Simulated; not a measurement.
This cell of YN (rock salt) is off equilibrium:

```
YN
1.0
    0.00000     4.85611     4.85611
    2.42806     2.42806     4.85611
    2.42806     2.42806     0.00000
Y N
2 2
Direct
  0.00000   0.50217   0.49783
  0.50000   0.49783   0.50217
  0.00000   0.02471   0.97529
  0.50000   0.97529   0.02471
```

Level of theory: PBEsol (plane waves to 420 eV, PAW, scalar-relativistic). k mesh 12×12×12 (Γ-centred), Fermi-Dirac smearing 0.05 eV. Compression counts positive. The relaxation of YN began in Pnma and ended in this group. YN is run without spin polarisation. YN was relaxed with its symmetry unable to fall.

What forces act on the atoms (eV/Å, Cartesian)?


```csv
atom,Fx,Fy,Fz
Y1,0.000,0.000,-0.652
Y2,0.000,0.000,0.652
N3,0.000,0.000,-1.232
N4,0.000,0.000,1.232
```

Give the stress tensor in GPa and the pressure.


```
   0.12     0.00     0.00
   0.00     0.12     0.00
   0.00     0.00     1.12
```
The pressure, a third of the trace, is 0.46 GPa.

(For displaced atoms, the force is minus the slope of the energy, and its curvature is a force constant, which sets phonon frequencies.)
